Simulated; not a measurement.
**Notes on a calculation: AuCu3-type RaGe₃**

Level of theory: DFT, PBE, scalar-relativistic, no spin polarisation; plane waves to 600 eV with PAW datasets, Γ-centred 8×8×8 mesh, 0.05 eV Gaussian smearing; PAW files: the program's generated set soft_2.

This is a trial structure made by placing the elements on a prototype's sites, so it needn't be the stable form.

The start:

```xyz
4
Lattice="4.9250 0.0000 0.0000 0.0000 4.9250 0.0000 0.0000 0.0000 4.9250" Properties=species:S:1:pos:R:3 pbc="T T T"
Ra    0.0000    0.0000    0.0000
Ge    0.0000    2.4625    2.4625
Ge    2.4625    2.4625    0.0000
Ge    2.4625    0.0000    2.4625
```

The first steps of the search for zero pressure:

| run | level | k-mesh | kind | V (Å³/atom) | P (GPa) | gap on the mesh (eV) |
| --- | --- | --- | --- | --- | --- | --- |
| 1 | PBE | 8×8×8 | fixed cell | 29.87 | -3.5 | metal |
| 2 | PBE | 8×8×8 | fixed cell | 29.18 | -2.8 | metal |

(1) At which volume does PBE reach zero pressure?

Answer:

(1) 26.88 Å³/atom, about 10.0 % under the start.

The steps that followed:

| run | level | k-mesh | kind | V (Å³/atom) | P (GPa) | E − E(final) (meV/atom) | gap on the mesh (eV) |
| --- | --- | --- | --- | --- | --- | --- | --- |
| 3 | PBE | 8×8×8 | fixed cell | 27.72 | -1.2 | 3.1 | metal |
| 4 | PBE | 8×8×8 | fixed cell | 26.88 | 0.0 | 0.0 | metal |

The cell is relaxed to zero pressure at this level.

The final structure (symmetry read at 0.01 Å). The structure is cubic, space group Pm-3m (No. 221). Conventional cell: a = 4.755 Å, b = 4.755 Å, c = 4.755 Å, α = 90.00°, β = 90.00°, γ = 90.00°. Ra (site symmetry m-3m) is surrounded by 12 Ge at 3.36 Å. Ge (site symmetry 4/mmm) has 4 Ra at 3.36 Å and 8 Ge at 3.36 Å as nearest neighbours. (Neighbours are counted to 15 % beyond the shortest distance.)

```tsv
atom	site	symmetry	x	y	z
Ra	1a	m-3m	0.0000	0.0000	0.0000
Ge	3c	4/mm.m	0.0000	0.5000	0.5000
```

At the final geometry the gap, band path included, is zero (metallic). The equation of state gives B0 = 42 GPa and B0′ = 4.7. Against the elements' standard states, run alike and uncorrected, the formation energy is 0.12 eV/atom, so this structure is unstable against them at this level. The runs in the table took roughly 1.6 core-minutes.

These numbers lack spin–orbit coupling.
